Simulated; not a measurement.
Relaxed Cu$_{3}$Au (Cu3Au type):

```
Cu3Au
1.0
    7.56101     0.00000     0.00000
    0.00000     3.78050     0.00000
    0.00000     0.00000     3.78050
Cu Au
6 2
Direct
  0.00000   0.50000   0.50000
  0.50000   0.50000   0.50000
  0.25000   0.50000   0.00000
  0.75000   0.50000   0.00000
  0.25000   0.00000   0.50000
  0.75000   0.00000   0.50000
  0.00000   0.00000   0.00000
  0.50000   0.00000   0.00000
```

The atoms are displaced by Q × the pattern below (from a DFPT mode at X = (0.5, 0.0, 0.0), largest move 1; Q in Å), at fixed cell. It is one choice among 2 degenerate patterns. (q is in reciprocal vectors of the primitive cell; the cell shown is doubled to hold the pattern.)

```json
[
 {"atom": "Cu1", "x": "0.000", "y": "0.000", "z": "-0.890"},
 {"atom": "Cu2", "x": "0.000", "y": "0.000", "z": "0.890"},
 {"atom": "Au7", "x": "0.000", "y": "0.000", "z": "-1.000"},
 {"atom": "Au8", "x": "0.000", "y": "0.000", "z": "1.000"}
]
```

Atoms not listed stay in place.

The numbers are results of PBE (plane waves to 420 eV, PAW, scalar-relativistic), not measurements. k mesh 6×12×12 (Γ-centred), Fermi-Dirac smearing 0.05 eV. With partly filled bands, energies and forces of such displacements shift with the k mesh and the smearing. Cu3Au is run without spin polarisation. Cu3Au was relaxed with its symmetry unable to fall. Spin-orbit coupling is left out, though Au is heavy.

| Q (Å) | −dE/dQ from forces (eV/Å) |
|---|---|
| -0.280 | 3.282 |
| -0.233 | 2.675 |
| -0.187 | 2.101 |
| -0.140 | 1.553 |
| -0.093 | 1.025 |
| -0.047 | 0.509 |
| 0.000 | 0.000 |
| 0.047 | -0.509 |
| 0.093 | -1.025 |
| 0.140 | -1.553 |
| 0.187 | -2.101 |
| 0.233 | -2.675 |
| 0.280 | -3.282 |

Q: What harmonic wavenumber does the curvature at Q = 0 give?

A: 77 cm⁻¹. E″ = 10.88 eV/Å², M = Σ mᵢ|uᵢ|² = 494.5 u, ν̃ = 521.5·√(|E″|/M).

(For displaced atoms, the force is minus the slope of the energy, and its curvature is a force constant, which sets phonon frequencies.)
